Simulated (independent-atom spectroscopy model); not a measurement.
## Ion backscattering of BaCr₂O₄

Material: BaCr₂O₄, density 5.302 g/cm³ (from a DFT-relaxed cell). Simulated ion backscattering from a thin film (Rutherford cross sections with L'Ecuyer screening, mean atomic weights, no energy loss or resonances); ideal resolution, and atoms about as light as the ion give no peak.

Input settings:

```yaml
task: "rbs"
elements: ["Ba", "Cr", "O"]
counts: [1, 2, 4]
density: 5.302   # g/cm^3
ion: "He"
ion_energy: 2.3   # MeV
scattering_angle: 120   # deg
```

Conditions: 2.3 MeV ⁴He ions, scattering angle 120°.

```tsv
energy (keV)	assignment	relative intensity	kinematic factor	cross section (b/sr)
1066	O	7.7	0.4635	0.104
1825	Cr	36.8	0.7934	0.994
2107	Ba	100.0	0.9162	5.41
```

**Question.** How do the shares of the listed intensity compare with the atomic fractions?

**Answer.** Ba: 69.2 % of the intensity, 14.3 % of the atoms; Cr: 25.5 % of the intensity, 28.6 % of the atoms; O: 5.3 % of the intensity, 57.1 % of the atoms. The Rutherford cross section grows roughly as Z².
